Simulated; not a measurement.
Li3Sb: computed property card

Li3Sb in space group Fm-3m (No. 225; Li on 4b, Li on 8c, Sb on 4a), a = b = c = 6.545 Å, α = β = γ = 90.00°; the cell used has 4 atoms.

Space group Fm-3m (No. 225); conventional cell a = b = c = 6.5449 Å, α = β = γ = 90.00°.

Method: the unnamed program at the r²SCAN level (PAW). Geometry: relaxed at this level of theory. Other levels are named where they apply.

### Cell and energy

```yaml
volume_per_atom: 17.52 Å³
density: 3.38 g/cm³
Formation energy from the elements (no fitted shifts): -0.73 eV/atom
```

### Electronic structure

```yaml
band_gap: 1.10 eV (indirect)
valence_band_maximum: on the K–Γ line, 83 % of the way from K
conduction_band_minimum: at X (3 equivalent valleys)
smallest_direct_gap_on_the_standard_path: 3.01 eV
electron_effective_mass: 0.27, 0.27, 0.75 mₑ (principal values)
Electron effective mass with spin–orbit coupling: 0.27, 0.27, 0.75 mₑ (principal values)
hole_effective_mass: 0.14, 0.36, 4.0 mₑ (principal values)
Hole effective mass with spin–orbit coupling, band 1 of 2 at the edge: 0.29 along [100], 0.71 along [110], 0.94 along [111] (mₑ)
Hole effective mass with spin–orbit coupling, band 2 of 2 at the edge: 0.25 along [100], 0.16 along [110], 0.16 along [111] (mₑ)
HSE06 gap on the r²SCAN cell: 1.19 eV
Gap with spin–orbit coupling: 0.91 eV
```

### Mechanics

```yaml
Bulk modulus (Birch–Murnaghan fit): 33.7 GPa
Pressure derivative B′: 3.8
```

### Charges

```yaml
bader_charges: Li +0.85 to +0.88, Sb -2.58 e
```

The first step of the workflow began from a Materials Project structure, measured or hypothetical; the Crystallography Open Database files this formula in space group No. 225, but the cells were not matched. Its standing as an ambient phase is unchecked. The cell was relaxed with r²SCAN under the symmetry of its start; whether a distortion lowers the energy is not shown. The references are the lowest solids computed at this level, not always the standard phases. Scalar-relativistic: spin–orbit coupling is off unless named, which matters more the heavier the elements.

Potentials: the later of the program's two PAW sets.
